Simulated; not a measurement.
W2CO2:
```xyz
5
Lattice="3.1097 0.0000 0.0000 -1.5549 2.6931 0.0000 0.0000 0.0000 35.0000" Properties=species:S:1:pos:R:3 pbc="T T F"
O      0.0000     1.7954    15.2572
W      1.5549     0.8977    16.3937
C      0.0000     0.0000    17.5000
W      0.0000     1.7954    18.6063
O      1.5549     0.8977    19.7428
```
Free-standing layer in the xy plane with vacuum along z and no interaction between images.

Relaxed with PBE.

### Question
Tabulate the total density of states from plane-wave PAW PBE.

### Answer
States/eV per cell of 5 atoms, means over 0.25 eV bins, energy of the bin centre from the Fermi level.

| E (eV) | total |
|---|---|
| -7.85 | 0.74 |
| -7.60 | 2.19 |
| -7.35 | 3.42 |
| -7.10 | 3.54 |
| -6.85 | 3.07 |
| -6.60 | 5.29 |
| -6.35 | 4.74 |
| -6.10 | 2.69 |
| -5.85 | 2.65 |
| -5.60 | 4.02 |
| -5.35 | 4.20 |
| -5.10 | 4.84 |
| -4.85 | 5.48 |
| -4.60 | 3.07 |
| -4.35 | 3.85 |
| -4.10 | 2.58 |
| -3.85 | 1.84 |
| -3.60 | 1.82 |
| -3.35 | 2.94 |
| -3.10 | 0.69 |
| -2.85 | 1.23 |
| -2.60 | 1.37 |
| -2.35 | 1.72 |
| -2.10 | 2.41 |
| -1.85 | 1.22 |
| -1.60 | 1.07 |
| -1.35 | 1.07 |
| -1.10 | 1.10 |
| -0.85 | 1.44 |
| -0.60 | 1.69 |
| -0.35 | 1.51 |
| -0.10 | 1.49 |
| 0.15 | 1.55 |
| 0.40 | 1.85 |
| 0.65 | 3.46 |
| 0.90 | 2.94 |
| 1.15 | 2.29 |
| 1.40 | 1.79 |
| 1.65 | 6.47 |
| 1.90 | 9.83 |
| 2.15 | 3.83 |
| 2.40 | 2.38 |
| 2.65 | 1.10 |
| 2.90 | 1.20 |
| 3.15 | 1.96 |
| 3.40 | 1.03 |
| 3.65 | 0.60 |
| 3.90 | 0.49 |
| 4.15 | 0.43 |
| 4.40 | 0.54 |
| 4.65 | 0.68 |

Space group P-3m1 (M2XT2 MXene (fcc sites)-type). The layer was typed in or built on a layer type; whether it exists free-standing was not checked. Symmetry was held in the PBE relaxation; its stability against distortions is not shown here. No spin polarisation was allowed. No Hubbard U is applied. Scalar-relativistic: spin–orbit coupling is off unless named, which matters more the heavier the elements.

Potentials: the later of the program's two PAW sets.
